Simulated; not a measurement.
ZrO₂:
```cif
data_O4Zr2
_chemical_formula_sum 'Zr2 O4'
_space_group_name_H-M_alt 'P42/mnm'
_space_group_IT_number 136
_space_group_name_Hall '-P 4n 2n'
_cell_length_a 4.86777
_cell_length_b 4.86777
_cell_length_c 3.25724
_cell_angle_alpha 90.000
_cell_angle_beta 90.000
_cell_angle_gamma 90.000
loop_
_atom_site_label
_atom_site_type_symbol
_atom_site_symmetry_multiplicity
_atom_site_Wyckoff_symbol
_atom_site_fract_x
_atom_site_fract_y
_atom_site_fract_z
_atom_site_occupancy
Zr1 Zr 2 a 0.00000 0.00000 0.00000 1
O1 O 4 f 0.30577 0.30577 0.00000 1
```

Relaxed at zero pressure with DFT-r²SCAN with PAW potentials.

The volume is lowered by 3 % and shape and atoms relax at that volume. What pressure results, and how do the axes share the change?

6.8 GPa; a -1.2 %, b -1.2 %, c -0.6 %; the energy rises by 8 meV/atom.

The gap sampled on the k-mesh is 4.13 eV before. And after?

4.23 eV.

Give the new structure.


Space group P4₂/mnm (No. 136); a = b = 4.8079 Å, c = 3.2387 Å, α = β = γ = 90.00°

| atom | site | symmetry | x | y | z |
|---|---|---|---|---|---|
| Zr | 2a | m.mm | 0.0000 | 0.0000 | 0.0000 |
| O | 4f | m.2m | 0.3055 | 0.3055 | 0.0000 |

The phase is kept; no other phase was compared at this pressure.

Space group P4_2/mnm (rutile). The cell is a constructed one: a structure type filled with these elements; the Crystallography Open Database copy checked does not list it. It is not the phase usual at ambient conditions (space group No. 14). Symmetry was held in the r²SCAN relaxation; its stability against distortions is not shown here. The run is not spin-polarised. Scalar-relativistic: spin–orbit coupling is off unless named, which matters more the heavier the elements.

Potentials: the later of the program's two PAW sets.
